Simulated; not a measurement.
Input and command of a calculation (plane waves; scalar-relativistic PAW potentials unless the input names others):

```yaml
crystal:
  lattice:
    - [4.1243574978, 0.0, 0.0]
    - [-2.0621787489, 3.5717983674, 0.0]
    - [0.0, 0.0, 10.9244718358]
  atoms:
    - { symbol: Sr, position: [0.66666667, 0.33333333, 0.1749482025] }
    - { symbol: Sr, position: [0.33333333, 0.66666667, 0.8250517975] }
    - { symbol: Mg, position: [0.33333333, 0.66666667, 0.4219202888] }
    - { symbol: Mg, position: [0.66666667, 0.33333333, 0.5780797112] }
basis:
  ecutwfc: 420
kpoints:
  mp_grid: { grid: [12, 12, 4] }
hamiltonian:
  xc: pbe
scf:
  occupations: { method: fermi_dirac, width: 1.0 }
  max_iter: 80
output:
  forces: true
  eigenvalues: true
  stress: true
```

```bash
dft run input.yaml --threads 1 --pin off --max-ram 1331MiB --backend cpu --events-out ev --progress --plain --runs-dir out
```

Abridged log:
```
band count auto-derived: 47 (N_el = 40.0; filled up to band 20; 24 by the electrons, moments and atoms)
Pseudopotentials: kind: paw
Pseudopotential: Sr, paw, valence charge 10, recommended cutoff 420 eV (normal)
Pseudopotential: Mg, paw, valence charge 10, recommended cutoff 420 eV (normal)
Functional definition: PBE
Crystal: 4 atoms, lattice volume = 160.932 Å³
Basis set: ecut = 420 eV, 3085 PW (Γ), exchange–correlation on 60×60×150 points (8 copies of the dense FFT grid, shifted against one another)
Bands: 47, of which v1, the nominal top of the filled ones, is band 20 counted from 1 (19 counted from 0)
Symmetry: 12 space group operations
Space group: P-3m1 (ITA 164), of the structure as read, at distance tolerance 5.4e-5 Å
k-points: 69 of 576
Initial density: superposition of atomic densities (neutral atoms: chi_scale 0, normalization atom), corrected by the library's trained network
Initial wavefunctions: pseudopotential atomic-orbital guess
Functional: x = pbe(κ = 0.804, μ = 0.21951497), c = pbe(β = 0.06672455)
SCF iter   1: F=—  HF=-10940.791627 eV  |F-HF|=—  |Δ(HF+E_count)|=         —  Δρ=5.61e-3  dr2=3.59e-1  ethr=1.77e-3  ⟨swp⟩=10.4  Hψ=18266  notcnv=0
SCF iter   2: F=—  HF=-10940.755533 eV  |F-HF|=—  |Δ(HF+E_count)|=   3.61e-2  Δρ=3.84e-3  dr2=1.51e-1  ethr=8.97e-4  ⟨swp⟩=1.0  Hψ=3795  notcnv=0
SCF iter   3: F=—  HF=-10940.729032 eV  |F-HF|=—  |Δ(HF+E_count)|=   2.65e-2  Δρ=7.39e-4  dr2=2.05e-3  ethr=3.78e-4  ⟨swp⟩=1.0  Hψ=3243  notcnv=0
SCF iter   4: F=—  HF=-10940.728907 eV  |F-HF|=—  |Δ(HF+E_count)|=   1.24e-4  Δρ=2.77e-4  dr2=3.85e-4  ethr=5.12e-6  ⟨swp⟩=2.3  Hψ=5553  notcnv=0
SCF iter   5: F=—  HF=-10940.728868 eV  |F-HF|=—  |Δ(HF+E_count)|=   3.95e-5  Δρ=1.01e-4  dr2=4.07e-5  ethr=9.63e-7  ⟨swp⟩=2.1  Hψ=4039  notcnv=0
SCF iter   6: F=—  HF=-10940.728832 eV  |F-HF|=—  |Δ(HF+E_count)|=   3.57e-5  Δρ=2.48e-5  dr2=5.27e-6  ethr=1.02e-7  ⟨swp⟩=2.1  Hψ=4386  notcnv=0
SCF iter   7: F=—  HF=-10940.728832 eV  |F-HF|=—  |Δ(HF+E_count)|=   3.42e-7  Δρ=7.43e-6  dr2=2.40e-7  ethr=1.32e-8  ⟨swp⟩=1.7  Hψ=4129  notcnv=0
SCF iter   8: F=-10940.728832 eV  HF=-10940.728832 eV  |F-HF|=7.88e-9  |Δ(HF+E_count)|=   1.05e-8  Δρ=2.21e-6  dr2=1.92e-8  ethr=2.50e-10  ⟨swp⟩=9.1  Hψ=13341  notcnv=0
SCF 1 converged in 8 iterations: F = -10940.728832 eV  dr2 = 1.92e-8
SCF converged after 8 iterations
Free energy (F): -10940.728832 eV
Harris-Foulkes:  -10940.728832 eV  (|F-HF|=7.88e-9)
Internal energy: -10931.074791 eV  (E = F + TS)
E sigma→0 (E₀):  -10935.901811 eV
Entropy (-TS):   -9.654040 eV (-2413.510 meV/atom)
Fermi energy:    4.457895 eV
--- Forces (eV/Å), atoms counted from 1 ---
  atom   1  Sr     0.00000000     0.00000000    -0.18900933
  atom   2  Sr     0.00000000     0.00000000     0.18900933
  atom   3  Mg     0.00000000     0.00000000    -0.41393295
  atom   4  Mg     0.00000000     0.00000000     0.41393295
--- Stress (GPa, compression-positive) ---
        2.225769       0.000000       0.000000
        0.000000       2.225769       0.000000
        0.000000       0.000000       1.975373
  P = ⅓ Tr σ = 2.1423 GPa (21.423 kbar)
```

Problem. What is wrong with this input?

Solution. The fault is a smearing of electronvolts (scf.occupations: {"method": "gaussian", "width": 0.1} → {"method": "fermi_dirac", "width": 1.0}, the first being the value of the sound run). Setting it back cures it. The run converged all the same, with an energy at zero smearing 131 meV/atom below the reference's, pressure 2.14 GPa, largest force 0.414 eV/Å, no gap on the mesh, so convergence alone doesn't show that an input is right. A reference run from the same start on usual settings converged with pressure 0.56 GPa, largest force 0.371 eV/Å, no gap on the mesh.

Run times: of two timed runs behind this (inputs of 4 atoms), the shorter took 27 s of wall time and the longer 49 s, on one thread (processor not recorded). For example: PBE single point, 27 s. The program was a development build.
